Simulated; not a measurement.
CdS (P6_3mc), relaxed and computed with several functionals (plane waves, PAW).

```
functional  a (Å)   c (Å)  V (Å³/atom)  gap (eV)  B₀ by P(V) fit (GPa)
----------  -----  ------  -----------  --------  --------------------
PBE         4.193  13.673        26.03      1.08                  53.3
r²SCAN      4.160  13.554        25.39      1.59                  60.4
HSE06       4.166  13.570        25.49      2.14                  59.3
```

Built on a structure type that need not be the filed one of that space group: CdS, P6_3mc (Cd on 2a, Cd on 2b, S on 2a, S on 2b). Not the usual ambient phase: CdS, P6_3mc (Cd on 2a, Cd on 2b, S on 2a, S on 2b). All cells were relaxed under the symmetry of their starts (and spin orders); stability against distortions was not tested throughout. Scalar-relativistic: spin–orbit coupling is off unless named, which matters more the heavier the elements.

Potentials: the later of the program's two PAW sets.

The program is a plane-wave DFT code.
